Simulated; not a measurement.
## TeAu₂S₃: competing structures

Computed with DFT PBE, scalar-relativistic, plane waves, PAW. All cells share a 420 eV cutoff and Γ-centred k meshes spaced at most about 0.3 Å⁻¹ (about 0.25 or finer for metals, 2π included). No spin polarisation.

The zero of energy is the elements' standard structures at the same level; no fitted shifts are applied.

These are static total energies at zero pressure. The comparison covers the computed candidates alone. These runs have no spin–orbit coupling, which can matter for Au and Te. The reference forms of S and Te are held partly by dispersion forces, which this level lacks.

Invented guesses were relaxed alike, and ends that match in structure were merged. ΔE counts from the first row. Coordination counts S atoms around Au and Te (those within 1.25 times the shortest such distance or 1.15 times the sum of covalent radii; a plus sign parts nearer from farther groups; a slash parts the counts of unlike sites).

```tsv
#	reached from	type and space group	atoms	Å³/atom	coordination	ΔE (meV/atom)	gap on mesh (eV)
1	Fe2AsS3 type (Pm)	Pm (No. 6)	6	24.6	Te 1, Au 2+2/4	0	0.00
2	Ce3SiS2 type (Immm)	Immm (No. 71)	6	20.0	Te 6, Au 6	121	0.00
3	InSn2Te3 type (P-3m1)	P-3m1 (No. 164)	6	20.0	Te 6, Au 6	136	0.00
4	random cell	P-1 (No. 2)	6	25.4	Te 2+2, Au 2	157	0.00
5	random cell	Pmmm (No. 47)	6	24.4	Te 2, Au 4	257	0.00
```

The lowest: Space group Pm (No. 6), monoclinic, a = 6.151 Å, b = 3.601 Å, c = 7.276 Å, β = 113.5°. Te has 1 S at 2.30 Å; S on its first site has 1 Te at 2.30 Å; S on its second site has 3 Au at 2.39–2.42 Å; S on its third site has 3 Au at 2.39 Å; Au on its first site is surrounded by 4 S at 2.39 Å; 1 more site not described. Its energy over the elements is +0.07 eV/atom. It can't be a ground state, since the elements alone are lower. An observed structure of this formula, if there is one, may be missing.

Space group Pm (No. 6). a = 6.151 Å, b = 3.601 Å, c = 7.276 Å, α = 90.00°, β = 113.55°, γ = 90.00°
| atom | site | symmetry | x | y | z |
| --- | --- | --- | --- | --- | --- |
| Te | 1b | m | 0.5697 | 0.5000 | 0.8741 |
| S | 1b | m | 0.4052 | 0.5000 | 0.1082 |
| S | 1a | m | 0.8653 | 0.0000 | 0.6451 |
| S | 1a | m | 0.1421 | 0.0000 | 0.3635 |
| Au | 1b | m | 0.0011 | 0.5000 | 0.5019 |
| Au | 1a | m | 0.0166 | 0.0000 | 0.0071 |

The second: Space group Immm (No. 71), orthorhombic, a = 3.858 Å, b = 5.546 Å, c = 11.243 Å. Te has 6 S at 2.77 Å; S on a site of symmetry mmm is surrounded by 4 Au at 2.68 Å and 2 Te at 2.77 Å; S on a site of symmetry mm2 is surrounded by 4 Au at 2.63–2.78 Å and 2 Te at 2.77 Å; Au has 6 S at 2.63–2.78 Å. Counting S atoms around Au and Te, the first has Te 1, Au 2+2/4 and the second has Te 6, Au 6. Cells relaxed within their symmetry can be saddle points.

```
Te S Au
1.0
    -1.92921    2.77291    5.62131
     1.92921   -2.77291    5.62131
     1.92921    2.77291   -5.62131
Te S Au
1 3 2
Direct
  0.50000 0.00000 0.50000
  0.00000 0.00000 0.00000
  0.67664 0.67664 0.00000
  0.32336 0.32336 0.00000
  0.16490 0.66490 0.50000
  0.83510 0.33510 0.50000
```

Some structure types and database cells were kept out of the candidates from the start, so a known form may be missing.
